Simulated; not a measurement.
# An input for Lu3TaIn2Bi2

The cell (8 atoms) is Lu3TaIn2Bi2 as an unrelaxed stack of two materials.

Level of theory: DFT, PBE, PAW, plane waves, scalar-relativistic.

```yaml
crystal:
  lattice:
    - [4.706465, 0.006955, 0.080222]
    - [-0.009715, -6.585837, -0.054603]
    - [0.118607, 0.057797, 6.864028]
  atoms:
    - { symbol: Bi, position: [0.123632, 0.680111, 0.345852] }
    - { symbol: Bi, position: [0.593744, 0.079648, 0.216585] }
    - { symbol: In, position: [0.611621, 0.501343, 0.122197] }
    - { symbol: In, position: [0.119217, 0.259199, 0.414691] }
    - { symbol: Ta, position: [0.099702, 0.36799, 0.869793] }
    - { symbol: Lu, position: [0.091281, 0.857152, 0.890259] }
    - { symbol: Lu, position: [0.537527, 0.5443, 0.675541] }
    - { symbol: Lu, position: [0.623684, 0.078519, 0.649119] }
hamiltonian:
  xc: pbe
  pseudopotentials: { kind: paw }
basis:
  ecutwfc: 420
kpoints:
  mp_grid: { grid: [5, 4, 3] }
scf:
  occupations: { method: fermi_dirac, width: 0.05 }
  lower_state_search: "off"
  algorithm: density_mixing
  max_iter: 100
  mixing: { algorithm: anderson, ndim: 8, beta: 1.5 }
output:
  forces: true
  stress: true
```

The run was started with:
```sh
dft run input.yaml --threads 2 --pin off --max-ram 5120MiB --backend cpu --events-out ev --progress --plain --runs-dir out
```

Machine: 2 threads of Arm Neoverse V2 (shared host).

Task: Does the program run this input?

Result: No, it refuses it: invalid value for `scf.mixing.beta`: must be finite and in (0, 1]; got 1.5

Task: What has to change?

Result: The setting at fault is “Anderson, β 1.5, history 8”: with the default settings (MSR1 mixing, preconditioner Kerker) the same cell converges in 11 iterations, with no gap on the k-mesh. Changes that cure it: β lowered to 0.375 (11 iterations).
